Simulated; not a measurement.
# ²⁰⁹Bi NMR of the central transition in Bi2Te2PbS2

Cell: an entry of the Crystallography Open Database (COD; perhaps a calculated or model structure) whose atoms were relaxed with PBE, the cell held.

```
CELL_PARAMETERS angstrom
2.13610 1.23328 26.91003
-2.13610 1.23328 26.91003
0.00000 -2.46656 26.91003
ATOMIC_POSITIONS crystal
Bi 0.93632 0.93632 0.93632
Bi 0.06368 0.06368 0.06368
Bi 0.14519 0.14519 0.14519
Bi 0.85481 0.85481 0.85481
Te 0.58085 0.58085 0.58085
Te 0.41915 0.41915 0.41915
Te 0.78967 0.78967 0.78967
Te 0.21033 0.21033 0.21033
Pb 0.64556 0.64556 0.64556
Pb 0.35444 0.35444 0.35444
S 0.29128 0.29128 0.29128
S 0.70872 0.70872 0.70872
S 0.00000 0.00000 0.00000
S 0.50000 0.50000 0.50000
```

Atoms are numbered from 1 in the order listed; like atoms form one site, named after its first atom.

Method: Kohn–Sham DFT, PBEsol, plane waves and PAW, scalar-relativistic, 420 eV cutoff, Γ-centred 8×8×8 k-points, Fermi–Dirac smearing 0.02 eV.

²⁰⁹Bi has I = 9/2 and Q = -516.0 mb (Pyykkö 2018); at 7.05 T its Larmor frequency is ν₀ = 49.1 MHz (from the bare nuclear moment; shielding lowers the observed one by a per cent or two). Only the quadrupole interaction is simulated: positions count from each site's isotropic chemical shift, and J coupling is left out, as are shift anisotropy and dipolar coupling, which fast spinning averages.

(1) Simulate the second-order pattern (fast magic-angle spinning, Gaussian broadening 0.2 kHz) of site Bi1 (3 S at 3.02 Å, 3 Te at 3.05 Å).

Answers

(1) The calculation gives C_Q = 11.2 MHz and η = 0.00, so ν_Q = 0.467 MHz and the centre of gravity lies at -72.5 ppm (-3.56 kHz).

(offset (kHz), height): (-9.246, 0), (-8.974, 1), (-8.702, 4), (-8.429, 4), (-8.157, 4), (-7.885, 4), (-7.613, 5), (-7.340, 4), (-7.068, 5), (-6.796, 5), (-6.523, 5), (-6.251, 5), (-5.979, 5), (-5.707, 23), (-5.434, 76), (-5.162, 47), (-4.890, 38), (-4.618, 34), (-4.345, 32), (-4.073, 31), (-3.801, 30), (-3.528, 30), (-3.256, 30), (-2.984, 31), (-2.712, 33), (-2.439, 35), (-2.167, 39), (-1.895, 46), (-1.622, 61), (-1.350, 100), (-1.078, 13), (-0.806, 0)

An axis of threefold or higher order runs through Bi1, so V_zz lies along it and η is zero.

Spin–orbit coupling is left out, which by the program's warning shifts gradients at and beside heavy atoms such as Bi by some per cent, and by up to a factor of two. Newer work puts Q(²⁰⁹Bi) near −420 mb, which would lower these couplings by about a fifth. With a gap of 0.2 eV on this mesh, small gradients can still move by 0.1 × 10²¹ V/m² or more as the k-mesh gets denser.

Time and hardware: a run of the calculation behind this (14 atoms in its input) needed 8.8 min of wall time on one thread of Arm Neoverse N1, with a peak memory of 1.9 GiB. Launch command: `dft run input.yaml --threads 1 --pin off --max-ram 3072MiB --backend cpu --events-out ev --progress --plain --runs-dir out`. The host was shared, and the program was a development build.
